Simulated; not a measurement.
Input:

Input:
```yaml
crystal:
  lattice:
    - [0.0, 2.8479406102, 2.8479406102]
    - [2.8479406102, 0.0, 2.8479406102]
    - [2.8479406102, 2.8479406102, 0.0]
  atoms:
    - { symbol: Na, position: [0.0, 0.0, 0.0] }
    - { symbol: Cl, position: [0.5, 0.5, 0.5] }
kpoints:
  mp_grid: { grid: [8, 8, 8] }
  band_path:
    path:
      - [[0.0, 0.0, 0.0], [0.5, 0.0, 0.5], [0.625, 0.25, 0.625]]  # Γ-X-U
      - [[0.375, 0.375, 0.75], [0.0, 0.0, 0.0], [0.5, 0.5, 0.5], [0.5, 0.25, 0.75], [0.5, 0.0, 0.5]]  # K-Γ-L-W-X
      - [VBM, CBM]
    npoints: 18
basis: { xc_grid: 2 }
hamiltonian:
  xc: pbe
  pseudopotentials: { kind: paw }
scf:
  n_extra_bands: 8
  convergence: { dr2_threshold: 0.0000000001 }
  occupations: { method: fixed }
checkpoint: { write: static.run }
output:
  forces: true
  stress: true
  eigenvalues: true
  cutoff_correction: 700 eV
  dos:
    e_range: [-15.0, 12.0]
    de: 0.05
    nscf_kmesh: { grid: [13, 13, 13] }
    projected: { site_lists: { cell: [Cl, Na] } }
```

Output (shortened):

```
Pseudopotential: Na, paw, valence charge 9
Pseudopotential: Cl, paw, valence charge 7
Functional definition: PBE
Crystal: 2 atoms, lattice volume = 46.198 Å³
Basis set: ecut = 420 eV, 893 PW (Γ), exchange–correlation on 54×54×54 points (8 copies of the dense FFT grid, shifted against one another)
Bands: 16, of which v1, the nominal top of the filled ones, is band 8 counted from 1 (7 counted from 0)
Symmetry: 48 space group operations
Space group: Fm-3m (ITA 225), of the structure as read, at distance tolerance 3.6e-5 Å
k-points: 29 of 512
SCF iter   1: F=—  HF=-2569.555042 eV  |F-HF|=—  |Δ(HF+E_count)|=         —  Δρ=8.40e-4  dr2=4.56e-4  ethr=1.77e-3  ⟨swp⟩=5.0  Hψ=2119  notcnv=0  defer=166
preconditioner: auto → none
SCF iter   2: F=—  HF=-2569.555182 eV  |F-HF|=—  |Δ(HF+E_count)|=   1.40e-4  Δρ=9.54e-4  dr2=6.38e-4  ethr=2.85e-6  ⟨swp⟩=2.0  Hψ=963  notcnv=0  defer=171
SCF iter   3: F=—  HF=-2569.555011 eV  |F-HF|=—  |Δ(HF+E_count)|=   1.71e-4  Δρ=4.75e-4  dr2=1.63e-4  ethr=2.85e-6  ⟨swp⟩=2.0  Hψ=466  notcnv=0  defer=169
SCF iter   4: F=—  HF=-2569.554962 eV  |F-HF|=—  |Δ(HF+E_count)|=   4.89e-5  Δρ=1.72e-4  dr2=2.19e-5  ethr=1.02e-6  ⟨swp⟩=2.1  Hψ=453  notcnv=0  defer=124
SCF iter   5: F=—  HF=-2569.555008 eV  |F-HF|=—  |Δ(HF+E_count)|=   4.62e-5  Δρ=3.70e-5  dr2=9.93e-7  ethr=1.37e-7  ⟨swp⟩=2.1  Hψ=485  notcnv=0  defer=75
SCF iter   6: F=—  HF=-2569.555010 eV  |F-HF|=—  |Δ(HF+E_count)|=   1.41e-6  Δρ=1.53e-5  dr2=1.71e-7  ethr=6.20e-9  ⟨swp⟩=2.2  Hψ=484  notcnv=0  defer=75
SCF iter   7: F=—  HF=-2569.555010 eV  |F-HF|=—  |Δ(HF+E_count)|=   4.55e-8  Δρ=6.69e-6  dr2=3.27e-8  ethr=1.07e-9  ⟨swp⟩=2.0  Hψ=486  notcnv=0  defer=75
SCF iter   8: F=—  HF=-2569.555010 eV  |F-HF|=—  |Δ(HF+E_count)|=   1.03e-8  Δρ=1.53e-6  dr2=1.63e-9  ethr=2.05e-10  ⟨swp⟩=2.0  Hψ=472  notcnv=0  defer=75
SCF iter  10: F=-2569.555010 eV  HF=-2569.555010 eV  |F-HF|=4.55e-13  |Δ(HF+E_count)|=  1.55e-10  Δρ=1.25e-8  dr2=3.61e-14  ethr=1.00e-12  ⟨swp⟩=7.1  Hψ=2494  notcnv=0
SCF 1 converged in 10 iterations: F = -2569.555010 eV  dr2 = 3.61e-14
NSCF: frozen V_eff on 16 k-points
NSCF: frozen V_eff on 16 k-points
NSCF: frozen V_eff on 7 k-points
NSCF: frozen V_eff on 2 k-points
NSCF: frozen V_eff on 2 k-points
NSCF: frozen V_eff on 2 k-points
NSCF: frozen V_eff on 2 k-points
NSCF: frozen V_eff on 2 k-points
NSCF: frozen V_eff on 129 k-points
NSCF: frozen V_eff on 84 k-points
SCF converged after 10 iterations
Free energy (F): -2569.555010 eV
Harris-Foulkes:  -2569.555010 eV  (|F-HF|=4.55e-13)
Internal energy: -2569.555010 eV  (E = F + TS)
E sigma→0 (E₀):  -2569.555010 eV
Estimated correction to a cutoff of 700 eV: -0.000840 eV
Fermi energy:    0.884140 eV
--- Per-component energies (eV) ---
  E_band       = -238.325915
  E_kinetic    = 282.797967
  E_local      = -1544.167339  (includes V_loc(G=0)·N_el)
  E_nonlocal   = 143.523144
  E_hartree    = 544.764551
  E_xc         = -146.966488
  E_vxc        = -173.213775  (∫ρ·V_xc dr)
  E_paw        = -922.537679  (= ΣΔE_a)
  E_vpaw       = -36.795074  (= ΣTr[D̂ρ^β])
  E_aug_tail   = 0.000056  (compensation charges beyond the density's cutoff)
  E_ewald      = -926.969222
  E_smearing   =  0.000000  (= −TS)
  E_closure    = 0.000000  (closes the sum)
  Σ components = -2569.555010   (vs F -2569.555010, Δ=0.00e0)
  [band-id]    e_kinetic+e_local+e_nonlocal+2·e_hartree+e_vxc+e_vpaw+e_augmentation_tail = -238.325919   (vs E_band -238.325915, Δ=-4.23e-6)
--- Forces (eV/Å), atoms counted from 1 ---
  atom   1  Na     0.00000000     0.00000000     0.00000000
  atom   2  Cl     0.00000000     0.00000000     0.00000000
  max |Σ_I F_I| component: 0.0 eV/Å
--- Stress (GPa, compression-positive) ---
       -0.000063       0.000000       0.000000
        0.000000      -0.000063       0.000000
        0.000000       0.000000      -0.000063
  P = ⅓ Tr σ = -0.0001 GPa (-0.001 kbar)
--- Band table (eV; the first three rows and the last of 29) ---
  k-point 0: bands = ["-48.0836", "-19.9939", "-19.9939", "-19.9939", "-11.7078", "0.8841", "0.8841", "0.8841", "5.8798", "11.8887", "11.8887", "11.8887", "13.9229", "13.9229", "15.6602", "17.7106"]
  k-point 1: bands = ["-48.0835", "-19.9976", "-19.9941", "-19.9941", "-11.6651", "0.5330", "0.8461", "0.8461", "6.3632", "11.3654", "12.0699", "12.0699", "13.6725", "13.6725", "16.5149", "17.5866"]
  k-point 2: bands = ["-48.0833", "-20.0066", "-19.9948", "-19.9948", "-11.5593", "-0.1612", "0.7570", "0.7570", "7.3336", "10.7878", "12.1318", "12.1318", "13.8898", "13.8898", "16.2784", "19.4881"]
  k-point 28: bands = ["-48.0827", "-20.0062", "-20.0062", "-20.0027", "-11.3418", "-0.2436", "-0.2436", "0.1704", "9.5602", "10.4784", "10.4784", "12.0495", "16.2969", "16.2969", "16.7606", "17.4037"]
```

Cost: roughly 5 core-seconds on shared cores.

The cell was relaxed with PBE under the symmetry of its start.

Potentials: the later of the program's two PAW sets.

The program is a plane-wave DFT code.
